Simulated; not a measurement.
SnSe in space group P4_2/mmc (No. 131; Sn on 2c, Se on 2e) at seven volumes, DFT-PBE with PAW potentials, shape and atoms relaxed at each. One row is withheld.

| V (Å³/atom) | P (GPa) |
|---|---|
| 28.680 | ? |
| 29.626 | 1.72 |
| 30.571 | 0.85 |
| 31.517 | 0.14 |
| 32.462 | -0.39 |
| 33.408 | -0.98 |
| 34.353 | -1.46 |

### Question
Fit the shown pressures and predict the withheld one.

### Answer
P = (3/2)B₀(x^(7/2) − x^(5/2))[1 + (3/4)(B′ − 4)(x − 1)] with x = (V₀/V)^(2/3). Least squares on the six rows gives V₀ = 31.763 Å³/atom, B₀ = 21.4 GPa, B′ = 3.81. At V = 28.680, x = 1.0704 and P = 2.65 GPa. The run itself gave 2.80 GPa.

A made-up cell: these elements were put on the sites of a structure type; neither database checked (COD, Materials Project) lists it. It is not the phase usual at ambient conditions (space group No. 62). The cell keeps a stress of up to 0.2 GPa. The PBE relaxation kept the symmetry of its start; whether a distortion lowers the energy is not shown. Spin–orbit coupling is left out wherever it is not named.

Potentials: the later of the program's two PAW sets.
